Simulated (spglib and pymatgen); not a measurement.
# FeH: one structure

A powder of FeH is cubic.

Simulated powder pattern, Co Kα, λ = 1.79026 Å (kinematic, ideal powder, no thermal factors, no anomalous dispersion; the 18 strongest lines at most, above 1 %, up to 2θ = 90°):

```tsv
2θ (°)	I/Imax (%)
48.25	100
56.32	51
83.74	31
```

Problem. What lattice and cell parameters give these lines?

Solution. With 1/d² = (h² + k² + l²)/a², the values of sin²θ stand in the ratios 3 : 4 : 8. Centring F, a = 3.7931 Å, b = 3.7931 Å, c = 3.7931 Å, α = 90.00°, β = 90.00°, γ = 90.00°. Lines: 48.25° (111), 56.32° (200), 83.74° (220). The structure behind the pattern has space group Fm-3m (No. 225); the lines alone need not fix it.

Coordinates from mp-1009077 of the Materials Project (computed, not measured). Worked out with spglib and pymatgen to 0.01 Å.
